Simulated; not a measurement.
Screening note. At an interface, oxygen moves towards the element that binds it most strongly. Formation energy per oxygen atom ranks the binary oxides, and the reference for it cancels in every difference.

α-quartz SiO2 serves as the reference. Reaction per O atom: the row's oxide plus the reference's other element gives the reference oxide plus the row's element.

Computed with a plane-wave PAW program. ΔH_f: r²SCAN, 0 K, against the elements in the same set-up, no fitted corrections; the partner's electronegativity: pymatgen's element table.

Runs started from generated or typed cells of the structure named: MgO. Whether these are the forms stable at ambient conditions was not checked: Ti2O (anti-CdI2 type). No claim is made that these are known or stable phases: SiO2 (P6₃22, hP12); ZrO2 (Pnma, oP12). Over 15 meV/atom above the lowest phase of their formula at hand: ZrO2 (Pnma, oP12) (27 meV/atom, r²SCAN). Spin–orbit coupling is left out unless named. No other phase of the formula is at hand at the same level beside Ti2O (anti-CdI2 type). ΔH_f counts from the lowest computed solid of each element, oxygen or nitrogen as a molecular crystal: Ca (Fm-3m), Mg (P6_3/mmc), O (C2/m, antiferromagnetic), Si (Fd-3m), Sr (P6_3/mmc), Ti (P6/mmm), Zr (P6_3/mmc).

The figures follow from the printed values by these rules: energy per O = ΔH_f × atoms per O; reaction energy = reference − row (positive: the row is not reduced).

```csv
crystal,ΔH_f (eV/atom),atoms per O,electronegativity of the partner (Pauling),energy per O (eV),reaction energy (eV)
"SiO2 (P6₃22, hP12)",−2.982,1.500,1.90,−4.473,−0.03
MgO (rock salt),−2.952,2.000,1.31,−5.904,1.41
"α-quartz SiO2, reference",−2.994,1.500,1.90,−4.491,0.00
CaO (rock salt),−3.198,2.000,1.00,−6.396,1.91
"ZrO2 (Pnma, oP12)",−3.692,1.500,1.33,−5.538,1.05
SrO (rock salt),−2.959,2.000,0.95,−5.918,1.43
Ti2O (anti-CdI2 type),−1.966,3.000,1.54,−5.898,1.41
```

Task: Check the column «reaction energy (eV)» against the rules: one row is wrong. Find and correct it.

Result: The row of SiO2 (P6₃22, hP12) shows −0.03. From its own inputs, reaction energy: (−4.491) − (−4.473) = −0.02 eV. The other rows agree with the rules.

With the correction: By reaction energy (most stable first): CaO (1.91 ± 0.084), SrO (1.43 ± 0.084) ≈ MgO (1.41 ± 0.084) ≈ Ti2O (anti-CdI2 type) (1.41 ± 0.12), ZrO2 (Pnma, oP12) (1.05 ± 0.065), α-quartz SiO2 (0.00 ± 0.065) ≈ SiO2 (P6₃22, hP12) (−0.02 ± 0.065). The ± follows from allowances picked for this note (ΔH_f 0.04 eV/atom, 0.025 eV on the figure itself), carried to first order and added in quadrature, each row's own inputs moving alone; ≈ joins neighbours closer than their two ± added in quadrature. On this figure 5 of 6 candidates do clearly better than the reference.

Lower oxides of the row's element, ternary and intermetallic products and entropy are ignored and can undo a positive result. Uncorrected formation energies carry the functional's error for the molecule, which cancels in the reaction energy. Phases over 50 meV/atom above the lowest one at hand were not drawn (by r²SCAN where it compared them, else by the largest value; a layered or molecular lowest phase counts only with a dispersion term); other phases could lie lower still. The rows are a sample and no shortlist: familiar crystals first, some related and some not, whatever their agreement with measurement; tables with many equal figures were not kept. Limits of the draw: ΔH_f under −0.1 eV/atom; for ΔH_f, runs without a dispersion term and no Mn. The lowest computed cells of Sr (hcp) and Ti (ω phase) are not their usual forms at ambient conditions (fcc and hcp). As a rule kept out of such tables: 4f compounds, open-shell compounds run without a Hubbard term, cells found unstable in the tests at hand, cells close to a higher symmetry, and runs set to a pressure or over 12 % in volume from the crystal's fullest run.
